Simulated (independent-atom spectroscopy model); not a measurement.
**X-ray reflectivity of CuO / Ta / MoS₂ / Si**

Calculated: specular X-ray reflectivity by Parratt recursion with Névot-Croce roughness and Henke factors; no beam divergence or background; θ is the grazing angle of incidence, not 2θ. Photon energy 10000 eV; layers from the top.

```csv
layer,density (g/cm³),thickness (nm),roughness of its top (nm)
CuO,5.83,1.61,0.54
Ta,15.14,37.2,0.54
MoS₂,4.93,8.67,0.85
Si,2.33,substrate,0.91
```

| θ (°) | log₁₀ R |
| --- | --- |
| 0.07 | -0.02 |
| 0.09 | -0.03 |
| 0.11 | -0.04 |
| 0.13 | -0.05 |
| 0.15 | -0.05 |
| 0.17 | -0.06 |
| 0.19 | -0.07 |
| 0.21 | -0.08 |
| 0.23 | -0.10 |
| 0.25 | -0.11 |
| 0.27 | -0.13 |
| 0.29 | -0.16 |
| 0.31 | -0.19 |
| 0.33 | -0.24 |
| 0.35 | -0.31 |
| 0.37 | -0.43 |
| 0.39 | -0.62 |
| 0.41 | -0.83 |
| 0.43 | -1.01 |
| 0.45 | -1.16 |
| 0.47 | -1.38 |
| 0.49 | -1.43 |
| 0.51 | -1.58 |
| 0.53 | -1.81 |
| 0.55 | -1.80 |
| 0.57 | -1.89 |
| 0.59 | -2.14 |
| 0.61 | -2.23 |
| 0.63 | -2.20 |
| 0.65 | -2.32 |
| 0.67 | -2.57 |
| 0.69 | -2.67 |
| 0.71 | -2.58 |
| 0.73 | -2.66 |
| 0.75 | -3.03 |
| 0.77 | -3.14 |
| 0.79 | -2.90 |
| 0.81 | -3.00 |
| 0.83 | -3.52 |
| 0.85 | -3.59 |

The reflectivity stays below one half from 0.35° on. Away from its ends the grid shows 3 minima deeper than 0.02 in log₁₀ R, and log₁₀ R is -3.6 at 0.85°. Above the critical angle this step would barely resolve the fastest fringes.
